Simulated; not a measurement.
# CdTe3 and its competing phases

Method: DFT PBE, scalar-relativistic, plane waves, PAW. All cells share a 420 eV cutoff and Γ-centred k meshes spaced about 0.3 Å⁻¹ or finer (0.25 for metals, 2π included). No spin polarisation.

Energies over the elements count from the elements' standard structures at the same level, with no fitted energy shifts.

All energies are static (0 K, no zero-point motion). Spin–orbit coupling, which can matter for Te, is left out. The reference form of Te is held partly by dispersion forces, which this level lacks.

The competitors are the elements and 1 reference phase of this chemical system (from databases or known types: CdTe), relaxed at the same level; other known phases may be missing.

The candidate was reached from: Sb3Au type (Im-3m).

```xyz
4
Lattice="-3.1325 3.1325 3.1325 3.1325 -3.1325 3.1325 3.1325 3.1325 -3.1325" Properties=species:S:1:pos:R:3 pbc="T T T"
Cd    0.0000    0.0000    0.0000
Te    0.0000    3.1325    0.0000
Te    3.1325    0.0000    0.0000
Te    0.0000    0.0000    3.1325
```

The lowest competing mixture at this composition:

| phase | space group | source | share of atoms | ΔE_f (eV/atom) |
| --- | --- | --- | --- | --- |
| Te | - | element | 0.5000 | 0.000 |
| CdTe | F-43m (No. 216) | COD | 0.5000 | -0.464 |

Question: What are the hull's energy here, the candidate's formation energy and its margin?

Answer: The hull lies at -0.232 eV/atom, the weighted sum of the last column. The candidate has -0.127 eV/atom, which is 105 meV/atom above it. The candidate matches no cell in the subsets of the Crystallography Open Database and the Materials Project at hand. It is metastable at best. Phonons aren't part of this comparison.
